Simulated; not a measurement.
LaScO3:
```xyz
20
Lattice="5.7959 0.0000 0.0000 0.0000 8.0964 0.0000 0.0000 0.0000 5.6783" Properties=species:S:1:pos:R:3 pbc="T T T"
La     5.5414     2.0241     0.0620
La     0.2545     6.0723     5.6163
La     3.1525     6.0723     2.9011
La     2.6434     2.0241     2.7772
O      1.7149     7.6743     3.9989
O      4.0811     3.6261     1.6794
O      1.1831     0.4221     1.1597
O      4.6128     4.4703     4.5185
O      4.0811     0.4221     1.6794
O      1.7149     4.4703     3.9989
O      4.6128     7.6743     4.5185
O      1.1831     3.6261     1.1597
Sc     2.8980     0.0000     0.0000
Sc     2.8980     4.0482     0.0000
Sc     0.0000     0.0000     2.8391
Sc     0.0000     4.0482     2.8391
O      3.0844     2.0241     5.1219
O      2.7116     6.0723     0.5563
O      5.6096     6.0723     2.2828
O      0.1864     2.0241     3.3955
```

r²SCAN in a plane-wave PAW code gives a gap of 4.50 eV without spin–orbit coupling, maximum at Γ, minimum at Γ.

Problem. What happens when spin–orbit coupling is switched on?

Solution. The gap shrinks by 0.01 eV, to 4.49 eV; maximum at Γ, minimum at Γ.

Problem. Give the electron effective mass with spin–orbit coupling.

Solution. 1.0, 1.2, 2.0 mₑ (principal values).

Problem. Give the hole effective mass with spin–orbit coupling.

Solution. 0.56, 1.3, 2.4 mₑ (principal values).

Space group Pnma. Symmetry was held in the r²SCAN relaxation. No spin polarisation was allowed.

Potentials: the later of the program's two PAW sets.
